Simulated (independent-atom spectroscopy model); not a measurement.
## EuInPd: electron backscattering and penetration

Material: EuInPd, density 8.712 g/cm³ (from a cell in the Crystallography Open Database). Monte Carlo simulation with 6000 electron tracks, free-atom Dirac elastic cross sections and the Joy-Luo stopping power; no straggling, secondaries or channelling.

Beam tilt 0° from the normal.

```csv
beam (keV),backscatter coefficient,mean exit energy / beam energy,depth holding 99 % of tracks (nm),median deposition depth (nm),radius holding 90 % of exits (nm)
5,0.39,0.73,130,38,66
7,0.42,0.74,220,62,110
30,0.41,0.74,2100,620,1100
```

Run: 1.5 s of CPU time on 1 thread of Intel(R) Xeon(R) Processor @ 2.60GHz (shared host), peak memory 0.87 GiB.
